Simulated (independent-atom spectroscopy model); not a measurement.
**X-ray reflectivity of Ga₂O₃ / Sc / MgO**

Model calculation of the specular X-ray reflectivity by Parratt recursion with Névot-Croce roughness and Henke factors; no beam divergence or background; θ is the grazing angle of incidence, not 2θ. Photon energy 17479.3 eV; layers from the top.

```tsv
layer	density (g/cm³)	thickness (nm)	roughness of its top (nm)
Ga₂O₃	5.66	3.76	0.63
Sc	2.97	48.8	0.49
MgO	3.58	substrate	0.24
```

(θ (°), log₁₀ R): (0.060, -0.02), (0.070, -0.02), (0.080, -0.02), (0.090, -0.03), (0.100, -0.04), (0.110, -0.07), (0.120, -0.12), (0.130, -0.49), (0.140, -0.67), (0.150, -0.95), (0.160, -0.82), (0.170, -1.12), (0.180, -1.16), (0.190, -1.11), (0.200, -1.33), (0.210, -1.43), (0.220, -1.36), (0.230, -1.49), (0.240, -1.68), (0.250, -1.63), (0.260, -1.66), (0.270, -1.86), (0.280, -1.93), (0.290, -1.87), (0.300, -1.98), (0.310, -2.18), (0.320, -2.17), (0.330, -2.15), (0.340, -2.32), (0.350, -2.49), (0.360, -2.44), (0.370, -2.47), (0.380, -2.69), (0.390, -2.82), (0.400, -2.74), (0.410, -2.82), (0.420, -3.10), (0.430, -3.17), (0.440, -3.08), (0.450, -3.23), (0.460, -3.58), (0.470, -3.56), (0.480, -3.47), (0.490, -3.73), (0.500, -4.20), (0.510, -3.97), (0.520, -3.93), (0.530, -4.43), (0.540, -4.80), (0.550, -4.29)

The reflectivity stays below one half from 0.13° on. Away from its ends the grid shows 12 minima deeper than 0.02 in log₁₀ R, and log₁₀ R is -4.3 at 0.55°. Above the critical angle this step would barely resolve the fastest fringes.
